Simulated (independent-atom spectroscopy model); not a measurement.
Simulated ion backscattering from a thin film (Rutherford cross sections with L'Ecuyer screening, mean atomic weights, no energy loss or resonances); ideal resolution, and atoms about as light as the ion give no peak. Conditions: 2 MeV ⁴He ions, scattering angle 165°.

Q: Every element of the compound shows at least one peak. Which elements are present, and in what ratio?

```
energy (keV)  relative intensity
         732                11.9
        1281                59.1
        1438               100.0
```

In this model the signal per atom, relative to the largest, is 0.119 for the peak at 732, 0.591 for the peak at 1281, 1.00 for the peak at 1438.

A: TiClO. Assignments: 732 O, 1281 Cl, 1438 Ti. Intensity over signal per atom gives O 11.9/0.119 ≈ 100, Cl 59.1/0.591 ≈ 100, Ti 100.0/1.00 ≈ 100, in the ratio 1 : 1 : 1.
